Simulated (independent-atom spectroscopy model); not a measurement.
**SiNi₂: electron backscattering and penetration**

Material: SiNi₂, density 7.662 g/cm³ (from a cell in the Crystallography Open Database). Simulated by single-scattering Monte Carlo in a thick homogeneous target (6000 tracks per energy, so values carry statistical noise): Dirac partial-wave elastic cross sections of free atoms and continuous slowing down by the Joy-Luo formula, without straggling or secondary electrons. Tracks are followed down to 3 % of the beam energy or 100 eV, whichever is larger.

Input settings:

```yaml
task: "sem"
elements: ["Si", "Ni"]
counts: [1, 2]
density: 7.662   # g/cm^3
beam_energy: [2, 7, 25]   # keV
tilt: 0   # deg
```

Beam tilt 0° from the normal.

```
beam (keV)  backscatter coefficient  mean exit energy / beam energy  depth holding 99 % of tracks (nm)  median deposition depth (nm)  radius holding 90 % of exits (nm)
         2                     0.29                            0.69                                 30                           9.4                                 14
         7                     0.27                            0.67                                200                            65                                110
        25                     0.27                            0.68                               1600                           530                                940
```

Run: 1.1 s of CPU time on 1 thread of Intel(R) Xeon(R) Processor @ 2.60GHz (shared host), peak memory 0.87 GiB.
